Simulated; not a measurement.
The relaxed structure here is a generated cell of Ge2Pd: the first start was made by placing the elements on the sites of a structure type, and the end was not matched to a known phase here, so it may be hypothetical.

The end point of a relaxation of Ge2Pd. Space group I4/mcm (No. 140). The numbers are results of r2SCAN (plane waves to 500 eV, PAW, scalar-relativistic), not measurements.

Space group I4/mcm (No. 140); a = b = 6.0365 Å, c = 5.5403 Å, α = β = γ = 90.00°

```tsv
atom	site	symmetry	x	y	z
Ge	8h	m.2m	0.3489	0.1511	0.0000
Pd	4a	422	0.0000	0.0000	0.2500
```
(The calculation used a cell of 6 atoms; values per cell refer to that cell.)

- Volume per atom = 16.82 Å³
- Band gap = zero (metallic)
- Density of states at the Fermi level = about 0.42 states/eV/atom (0.05 eV Fermi–Dirac broadening, 11×11×11 k-mesh)
- Shortest distances = Ge–Ge 2.58 Å; Ge–Pd 2.68 Å; Pd–Pd 2.77 Å
- k-mesh = 11×11×11

Band energies at high-symmetry points (eV from the Fermi level; labels of this space group; no spin-orbit coupling), from −5 eV up to 5.0 eV:

```csv
point,energies
Γ,-4.90 -4.50 -4.10 -4.10 -3.49 -2.90 -2.90 -2.72 -2.49 -2.33 -2.17 -2.17 -0.49 -0.49 -0.06 -0.04 3.59
X,-4.92 -4.33 -4.22 -3.97 -3.72 -3.22 -3.03 -2.83 -2.60 -1.47 0.22 0.38 0.51 1.79 3.89 4.25 4.56 4.67
M,-4.60 -4.30 -4.04 -3.62 -3.05 -3.00 -3.00 -1.10 -0.91 0.23 2.38 2.38 2.55 2.55 3.54
Z,-4.66 -4.28 -4.04 -3.63 -3.05 -3.02 -3.02 -1.06 -0.96 0.15 1.75 1.75 3.21 3.21 3.57
Z0,-4.66 -4.28 -4.04 -3.63 -3.05 -3.02 -3.02 -1.06 -0.96 0.15 1.75 1.75 3.21 3.21 3.57
P,-4.85 -4.85 -4.68 -4.68 -4.37 -4.37 -4.17 -4.17 -3.73 -3.73 -1.58 -1.58 0.08 0.08 1.43 1.43 1.62 1.62 2.99 2.99 3.97 3.97
N,-4.75 -4.75 -4.40 -4.40 -4.21 -4.21 -3.21 -3.21 -2.37 -2.37 -0.16 -0.16 0.84 0.84 2.61 2.61 4.06 4.06 4.59 4.59
```

No spin polarisation in the result.

The run could not lose the symmetry of its start: the end is stationary, and may be a saddle point rather than a minimum.
